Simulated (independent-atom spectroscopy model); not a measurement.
Calculated thin-foil intensities (RBEB ionisation, xraylib yields and rates) for an ideal detector. Only a fixed set of main lines is modelled (Kα, Kβ; from Sc Lℓ, Lη, Lα, Lβ1-4,6,15, Lγ1-3; from Gd Mα and Mβ, which are rough), and Siegbahn partners within 80 eV are merged at their weighted mean. Lines under 0.5 % are left out. Conditions: 200 keV beam, spectrum up to 10 keV.

Task: Every element of the compound shows at least one peak. Which elements are present, and in what ratio?

```
energy (keV)  relative intensity
       2.050                80.3
       2.127                37.4
       3.045                 3.7
       3.272                 1.2
       3.443               100.0
       3.663                42.3
       3.734                17.7
       3.792                0.76
       3.905                11.8
       4.132                 5.1
       4.376                 3.5
       8.266                 2.6
       9.362                 5.3
       9.443                46.4
       9.975                0.51
```

In this model the signal per atom, relative to the largest, is 1.00 for the peak at 2.050, 0.623 for the peak at 3.443.

Result: Sn₂Pt. Assignments: 2.050 Pt Mα1,2, 2.127 Pt Mβ, 3.045 Sn Lℓ, 3.272 Sn Lη, 3.443 Sn Lα1,2, 3.663 Sn Lβ1, 3.734 Sn Lβ3,4, 3.792 Sn Lβ6, 3.905 Sn Lβ2,15, 4.132 Sn Lγ1, 4.376 Sn Lγ2,3, 8.266 Pt Lℓ, 9.362 Pt Lα2, 9.443 Pt Lα1, 9.975 Pt Lη. Intensity over signal per atom gives Pt 80.3/1.00 ≈ 80, Sn 100.0/0.623 ≈ 160, in the ratio 1 : 2.
